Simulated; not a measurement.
An ordered 4-atom cell of Mg2TeS on the rocksalt lattice (P4/mmm), relaxed with r2SCAN, was run under altered settings. All numbers are computed, without spin polarisation but where a row says otherwise.

```yaml
crystal:
  lattice:
    - [3.98813, 0.00000, 0.00000]
    - [0.00000, 3.98813, 0.00000]
    - [0.00000, 0.00000, 5.59177]
  atoms:
    - { symbol: S, position: [0.00000, 0.00000, 0.00000] }
    - { symbol: Mg, position: [0.00000, 0.00000, 0.50000] }
    - { symbol: Te, position: [0.50000, 0.50000, 0.50000] }
    - { symbol: Mg, position: [0.50000, 0.50000, 0.00000] }
```

The base run's other keys:
```yaml
kpoints:
  mp_grid: { grid: [4, 4, 2] }
hamiltonian:
  xc: hse06
scf:
  occupations: { method: fixed }
  n_extra_bands: 5
```

It takes 12 iterations with 1739 plane waves at 420 eV and 12 k points, and leaves a mean stress of -0.34 GPa. The gap over this mesh is 1.728 eV. It ran on 4 threads of Arm Neoverse N1, on a shared host.

Outcomes, with energy and stress as changes against the base:

| setting | outcome | ΔF (meV/atom) | Δ mean stress (GPa) | gap on the mesh (eV) | iterations | wall time |
| --- | --- | --- | --- | --- | --- | --- |
| PBE hybrid, exx coeff 0.1, unscreened | converged | – | +0.8 | 1.540 | 10 | 16 s |
| PBE hybrid, exx coeff 1.0, omega 0.3 1/Å | converged | – | -2.8 | 3.492 | 18 | 25 s |
| scf.mixing.preconditioner: kerker | converged | 0.0 | 0.0 | 1.728 | 14 | 18 s |

A dash marks a value that wasn't obtained or can't be compared. Stress is positive in compression. The base took 18 s. The base's mesh is coarse for a hybrid, so its own values aren't converged.

- PBE hybrid, exx coeff 0.1, unscreened. That is 10 % exact exchange, at all ranges, against HSE06's 25 % screened at 0.208 1/Å. The mean stress moves by +0.8 GPa and the gap on the mesh by -0.188 eV (to 1.540). Totals of different functionals aren't comparable.
- PBE hybrid, exx coeff 1.0, omega 0.3 1/Å. That is 100 % exact exchange, screened with ω = 0.3 1/Å, against HSE06's 25 % screened at 0.208 1/Å. The mean stress moves by -2.8 GPa and the gap on the mesh by +1.764 eV (to 3.492). Totals of different functionals aren't comparable.

Within 1 meV an atom, 0.1 GPa and 0.005 eV of the base stay: scf.mixing.preconditioner: kerker.

No spin-orbit coupling is included; it can move band edges with weight on the heavy atoms by tenths of an eV.

The stress of a hybrid is loosely converged in these runs.

The meshes of the hybrids are coarse, so their gaps aren't converged to the digits shown.
